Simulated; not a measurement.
FeCo:
```
FeCo
1.0
    2.84487     0.00000     0.00000
    0.00000     2.84487     0.00000
    0.00000     0.00000     2.84487
Fe Co
1 1
Direct
  0.00000   0.00000   0.00000
  0.50000   0.50000   0.50000
```
The run started spin-polarised and ended ferromagnetic.

Relaxed with PBE. Special points in fractions of this cell's reciprocal vectors: Γ (0.000, 0.000, 0.000); X (0.000, 0.500, 0.000); M (0.500, 0.500, 0.000); R (0.500, 0.500, 0.500).

Task: List the band energies nearest the Fermi level at these points for the unnamed program at the PBE level (PAW).

Result: In eV from the Fermi level; about four levels below and three above (degenerate sets whole), none deeper than 8.9 eV; … stands for higher levels left out; points with the same levels are listed once.

```csv
k,below,above
Γ ↑,-2.04 -2.04 -0.92 -0.92 -0.92,8.93 8.93 8.93
X ↑,-2.10 -2.00 -0.95 -0.66,15.76 15.76 …
M ↑,-0.67 -0.67 -0.27 -0.27,5.99 6.18 …
R ↑,-1.94 -1.94 -1.73 -1.73,7.54 7.54 7.54
Γ ↓,-3.56 -3.56 -1.20 -1.20 -1.20,0.81 0.81 1.52 1.52 1.52
X ↓,-1.17 -1.17 -0.41 -0.32 -0.32,0.66 1.19 2.08
M ↓,-2.34 -2.34 -0.19 -0.19,0.51 0.59 0.79
R ↓,-2.69 -2.69 -2.69 -2.30 -2.30 -2.30,0.63 0.63 1.53 1.53
```

Space group Pm-3m (CsCl type). Symmetry was held in the PBE relaxation. Magnetic state: ferromagnetic, chosen from 5 collinear starts compared on coarse meshes (ties went to the first, and starts can fall back to one state), not a proven ground state. Textbook magnetic order: ferromagnetic.

Potentials: the later of the program's two PAW sets.
